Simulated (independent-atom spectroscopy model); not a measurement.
## X-ray reflectivity of Ta / VO₂ / GaN

Calculated: specular X-ray reflectivity by Parratt recursion with Névot-Croce roughness and Henke factors; no beam divergence or background; θ is the grazing angle of incidence, not 2θ. Photon energy 8047.8 eV; layers from the top.

| layer | density (g/cm³) | thickness (nm) | roughness of its top (nm) |
| --- | --- | --- | --- |
| Ta | 16.53 | 4.55 | 0.55 |
| VO₂ | 4.22 | 36.9 | 0.98 |
| GaN | 6.15 | substrate | 0.96 |

```csv
θ (°),log₁₀ R
0.07,-0.01
0.09,-0.01
0.11,-0.02
0.13,-0.02
0.15,-0.02
0.17,-0.03
0.19,-0.03
0.21,-0.04
0.23,-0.04
0.25,-0.05
0.27,-0.06
0.29,-0.08
0.31,-0.11
0.33,-0.18
0.35,-0.17
0.37,-0.21
0.39,-0.29
0.41,-0.32
0.43,-0.32
0.45,-0.38
0.47,-0.46
0.49,-0.50
0.51,-0.52
0.53,-0.57
0.55,-0.66
0.57,-0.74
0.59,-0.78
0.61,-0.82
0.63,-0.90
0.65,-1.01
0.67,-1.09
0.69,-1.14
0.71,-1.20
0.73,-1.29
0.75,-1.42
0.77,-1.52
0.79,-1.58
0.81,-1.65
0.83,-1.76
0.85,-1.91
0.87,-2.03
0.89,-2.10
0.91,-2.17
0.93,-2.30
0.95,-2.47
0.97,-2.60
0.99,-2.66
1.01,-2.71
1.03,-2.83
1.05,-2.98
1.07,-3.06
1.09,-3.03
1.11,-3.03
1.13,-3.10
1.15,-3.17
1.17,-3.16
1.19,-3.11
1.21,-3.10
1.23,-3.13
1.25,-3.18
```

The reflectivity stays below one half from 0.41° on. Away from its ends the grid shows 2 minima deeper than 0.02 in log₁₀ R, and log₁₀ R is -3.2 at 1.25°.
